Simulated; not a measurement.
CdS in space group P6_3mc (No. 186; Pearson symbol hP12) at seven volumes, plane-wave PAW LDA, shape and atoms relaxed at each. One row is withheld.

| V (Å³/atom) | P (GPa) | gap on the k-mesh (eV) |
|---|---|---|
| 21.699 | 7.96 | 1.16 |
| 22.415 | 4.85 | 1.10 |
| 23.130 | ? | ? |
| 23.846 | 0.00 | 0.97 |
| 24.561 | -1.88 | 0.91 |
| 25.276 | -3.46 | 0.85 |
| 25.992 | -4.80 | 0.78 |

**Question.** Fit the shown pressures and predict the withheld one.

**Answer.** Third-order Birch–Murnaghan: P = (3/2)B₀(x^(7/2) − x^(5/2))[1 + (3/4)(B′ − 4)(x − 1)] with x = (V₀/V)^(2/3). Least squares on the six rows gives V₀ = 23.846 Å³/atom, B₀ = 67.90 GPa, B′ = 4.60. At V = 23.130, x = 1.0205 and P = 2.22 GPa. The run itself gave 2.22 GPa.

**Question.** Do the same for the gap.

**Answer.** A parabola in y = ln(V/V₀) gives E_g = 0.97 + (-2.1)y + (-1)y² eV; at y = -0.0305 the fit with unrounded coefficients gives 1.04 eV (the rounded ones shown give 1.03). The run gave 1.04 eV.

The cell is a constructed one: a structure type filled with these elements. It is the 6H stacking, not the usual wurtzite (2H) phase, which has the same space group. The cell was relaxed with LDA under the symmetry of its start; whether a distortion lowers the energy is not shown. Scalar-relativistic: spin–orbit coupling is off unless named, which matters more the heavier the elements.

Potentials: the later of the program's two PAW sets.
